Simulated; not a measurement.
**AcAs (NiAs-type structure)**

Method: PBEsol, scalar-relativistic; no spin polarisation; PAW, 600 eV, Γ-centred 8×8×4 mesh, 0.05 eV Gaussian smearing. The datasets are the program's generated set soft_2.

```xyz
4
Lattice="4.4136 0.0000 0.0000 -2.2068 3.8223 0.0000 0.0000 0.0000 7.7771" Properties=species:S:1:pos:R:3 pbc="T T T"
Ac    0.0000    0.0000    0.0000
Ac    0.0000    0.0000    3.8885
As    0.0000    2.5482    1.9443
As    2.2068    1.2741    5.8328
```

The start was a prototype's sites filled with these elements, not a measured cell.

The run above is the reference. The same cell was run again with other input settings; several of them aren't fit for production, so the rows show the settings' effect and aren't properties of the material.

| keys changed | outcome | ΔE (meV/atom) | P (GPa) | gap on the mesh (eV) | cell moment (μB) | largest force component (eV/Å) | SCF iterations | rough core-seconds | new warnings |
| --- | --- | --- | --- | --- | --- | --- | --- | --- | --- |
| none (reference) | converged | 0.0 | 0.0 | metal | – | 0.000 | – | – | – |
| kpoints.mp_grid.grid: [8, 8, 4] → [10, 10, 5]; scf.lower_state_search: "off" | converged | -0.8 | 0.0 | metal | – | 0.000 | 9 | 60 | – |
| basis.ecutwfc: 600 → "58.8 Ry" | converged | -0.2 | 0.0 | metal | – | 0.000 | 8 | 70 | – |
| scf.convergence.dr2_threshold: 1e-05 | converged | 0.0 | 0.0 | metal | – | 0.000 | 7 | 40 | force scf threshold loose; stress scf threshold loose |
| accuracy: "low" | converged | 0.0 | 0.0 | metal | – | 0.000 | 8 | 40 | – |

ΔE is the energy with the smearing extrapolated to zero. It is left out where the change alters the Hamiltonian or the spin treatment. The varied runs start from atomic densities (corrected by the program's trained start where that serves), with the default search for lower states unless a row changes it.

Problem. What happens with these changes: basis.ecutwfc: 600 → "200 eV"; accuracy: "medium"?

Solution. outcome converged, ΔE (meV/atom) 40292.8, P (GPa) -1.6, gap on the mesh (eV) metal, largest force component (eV/Å) 0.000, SCF iterations 7, rough core-seconds 6, new warnings cutoff below recommended.

1 further run (cut off, refused for memory, with changed atoms or starts, or in doubt) is left out.

Of the reference: Spin–orbit coupling, which matters for such heavy elements, is left out.

Hardware used for the timed runs behind this: 4 threads of Arm Neoverse N1. The hosts were shared with other jobs. The program was a development build.
